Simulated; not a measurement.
## Rb₂LiNb₂Te₂O₁₂: field gradients at two levels of theory

Cell: a Materials Project structure (computed, not necessarily an observed phase).

```cif
data_Rb2LiNb2Te2O12
_symmetry_space_group_name_H-M 'Cm'
_symmetry_Int_Tables_number 8
_cell_length_a 12.9526
_cell_length_b 7.5099
_cell_length_c 7.5167
_cell_angle_alpha 90.000
_cell_angle_beta 125.061
_cell_angle_gamma 90.000
loop_
_atom_site_label
_atom_site_type_symbol
_atom_site_symmetry_multiplicity
_atom_site_Wyckoff_symbol
_atom_site_fract_x
_atom_site_fract_y
_atom_site_fract_z
Rb1 Rb 2 a 0.6449 0.0000 0.4182
Rb2 Rb 2 a 0.4247 0.0000 0.7776
Li Li 2 a 0.2642 0.0000 0.2640
Nb Nb 4 b 0.7442 0.7531 0.9765
Te6 Te 2 a 0.9880 0.0000 0.4800
Te7 Te 2 a 0.9971 0.0000 0.9913
O8 O 2 a 0.0653 0.0000 0.3037
O9 O 2 a 0.6811 0.0000 0.9246
O10 O 4 b 0.3749 0.6865 0.9263
O11 O 4 b 0.3636 0.3057 0.3043
O14 O 2 a 0.9262 0.0000 0.6797
O15 O 2 a 0.3085 0.0000 0.0530
O16 O 4 b 0.6252 0.3186 0.0680
O17 O 4 b 0.6215 0.6896 0.6724
```

One atom of each set is listed; the run and its k-mesh use a cell of 19 atoms with edges of 7.49, 7.49, 7.52 Å.

First run. The numbers come from a DFT calculation (PBE, plane waves and PAW, scalar-relativistic, 420 eV cutoff, Γ-centred 5×5×5 k-points, Fermi–Dirac smearing 0.05 eV).

| site | V_zz (10²¹ V/m²) | η |
| --- | --- | --- |
| Rb1 | 1.86 | 0.39 |
| Rb2 | 8.74 | 0.05 |
| Li | 0.17 | 0.16 |
| Nb | 6.35 | 0.54 |
| Te6 | 9.04 | 0.42 |
| Te7 | -3.56 | 0.26 |
| O8 | 14.31 | 0.62 |
| O9 | -1.30 | 0.19 |
| O10 | 10.53 | 0.12 |
| O11 | 11.15 | 0.20 |
| O14 | 15.16 | 0.40 |
| O15 | -1.87 | 0.05 |
| O16 | 10.94 | 0.09 |
| O17 | 8.59 | 0.17 |

Second run. The same atoms and settings, except that the functional is PBEsol and the mesh is 6×6×6.

**Question.** Given the first result, estimate the second.

**Answer.** 

```
site   V_zz     η  change of V_zz
 Rb1   1.91  0.36           +0.05
 Rb2   8.40  0.06           -0.34
  Li   0.17  0.15            0.00
  Nb   6.38  0.55           +0.03
 Te6   8.97  0.40           -0.07
 Te7  -3.46  0.26           +0.10
  O8  14.15  0.62           -0.16
  O9  -1.23  0.40           +0.07
 O10  10.36  0.12           -0.17
 O11  11.01  0.19           -0.14
 O14  14.97  0.40           -0.19
 O15  -1.83  0.05           +0.04
 O16  10.78  0.09           -0.16
 O17   8.46  0.17           -0.13
```

The largest change of V_zz is on Rb2, from 8.74 to 8.40. In per cent, |V_zz| changes by -4 on Rb, 0 on Nb, -3 to -1 on Te, -2 to -1 on O (all sites that start above 2). Where |V_zz| stays above 0.1, η moves most on O9, from 0.19 to 0.40.

Without spin–orbit coupling the gradients at and beside Te can be off by some per cent, at some sites by more. Semilocal functionals can leave a metal where correlation in the d or f shell opens a gap in the real compound, and that would change the values at and beside Nb.
For the first run: The largest force is 0.6 eV/Å, so the atoms aren't at the calculated equilibrium and relaxing them would move these values. With these PAW files V_zz is typically within 2 to 3 % of all-electron values, but misses above 10 % occur on Li.
For the second run: At this cell the PBEsol pressure is -5 GPa, so with PBEsol the cell would shrink if it were relaxed. The largest force is 0.6 eV/Å, so the atoms aren't at the calculated equilibrium and relaxing them would move these values.

Cost: of two timed runs behind this (inputs of 19 atoms), the shorter took 2.4 min of wall time and the longer 4.6 min, on 2 threads of Intel Xeon at 2.5 GHz (Skylake/Cascade Lake). Launch command: `dft run input.yaml --threads 2 --pin off --max-ram 5120MiB --backend cpu --events-out ev --progress --plain --runs-dir out`. The hosts were shared, and the program was a development build.
